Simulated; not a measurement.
**Cd3TeS2 and its competing phases**

These are results of an electronic-structure code, DFT PBE, scalar-relativistic, plane waves, PAW, not measurements. All cells share a 420 eV cutoff and Γ-centred k meshes spaced at most about 0.3 Å⁻¹ (about 0.25 or finer for metals, 2π included). No spin polarisation.

Energies over the elements count from the elements' standard structures at the same level, with no fitted energy shifts.

These are static total energies at zero pressure. Weakly bound directions are ill-defined at this level, which has no dispersion term (Cd3TeS2 P-6m2). These runs have no spin–orbit coupling, which can matter for Te. The reference forms of S and Te are held partly by dispersion forces, which this level lacks.

The competitors are the elements and 6 reference phases of this chemical system (from databases or known types: Cd2S, Cd2TeS, CdS, CdS2, CdTe, CdTe2), relaxed at the same level; other known phases may be missing.

The candidate was reached from: Eu2Ge3Au type (P-6m2).

```cif
data_structure
_symmetry_space_group_name_H-M 'P-6m2'
_symmetry_Int_Tables_number 187
_cell_length_a 4.8743
_cell_length_b 4.8743
_cell_length_c 9.2795
_cell_angle_alpha 90.000
_cell_angle_beta 90.000
_cell_angle_gamma 120.000
_cell_volume 190.93
loop_
_atom_site_label
_atom_site_type_symbol
_atom_site_symmetry_multiplicity
_atom_site_Wyckoff_symbol
_atom_site_fract_x
_atom_site_fract_y
_atom_site_fract_z
_atom_site_occupancy
Cd1 Cd 1 b 0.00000 0.00000 0.50000 1
Cd2 Cd 1 c 0.33333 0.66667 0.00000 1
Cd3 Cd 1 d 0.33333 0.66667 0.50000 1
Te1 Te 1 a 0.00000 0.00000 0.00000 1
S1 S 2 i 0.66667 0.33333 0.38228 1
```

Question: Is it stable, and against what?

Answer: Not stable. Its formation energy is 0.071 eV/atom. The lowest competing mixture at this composition is this:

```json
{"phase": "CdS", "space group": "P6_3mc (No. 186)", "source": "COD", "share of atoms": "0.6667", "ΔE_f (eV/atom)": "-0.660"}
{"phase": "CdTe", "space group": "F-43m (No. 216)", "source": "COD", "share of atoms": "0.3333", "ΔE_f (eV/atom)": "-0.464"}
```

The mixture lies at -0.595 eV/atom, and the candidate lies 0.67 eV/atom above it. The candidate matches no cell in the subsets of the Crystallography Open Database and the Materials Project at hand. A phase this far over the hull is unlikely to be made. It holds S–S pairs (shortest 2.18 Å).
